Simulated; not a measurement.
Data:

AlB₂Ru₂:
```xyz
5
Lattice="1.4665 -6.3718 0.0000 1.4665 6.3718 0.0000 0.0000 0.0000 2.8129" Properties=species:S:1:pos:R:3 pbc="T T T"
Al     0.0000     0.0000     0.0000
Ru     1.4665     1.8095     1.4065
Ru     1.4665    -1.8095     1.4065
B      1.4665     3.6992     0.0000
B      1.4665    -3.6992     0.0000
```

This is the r²SCAN-relaxed structure.

Task: All from plane-wave PAW r²SCAN, unless another level is named. Give the electronic character.

Result: metallic (no gap).

Task: What about the density of states at the Fermi level?

Result: 0.32 states/eV per atom (mean over ±0.08 eV).

Task: Predict the formation energy from the elements (no fitted shifts).

Result: -0.38 eV/atom.

Space group Cmmm. The start of the workflow was typed in or built on a structure type; neither database checked (COD, Materials Project) lists it. Its standing as an ambient phase is unchecked. The r²SCAN relaxation kept the symmetry of its start; its stability against distortions is not shown here. The run is not spin-polarised. The volume moved by 17 % from the start of the relaxation. The references are the lowest solids computed at this level, not always the standard phases. Spin–orbit coupling is left out wherever it is not named.

Potentials: the earlier of the program's two PAW sets. The files were generated under PBE; for other functionals the program regenerates the frozen cores, and for LDA and PBEsol the local potential too.
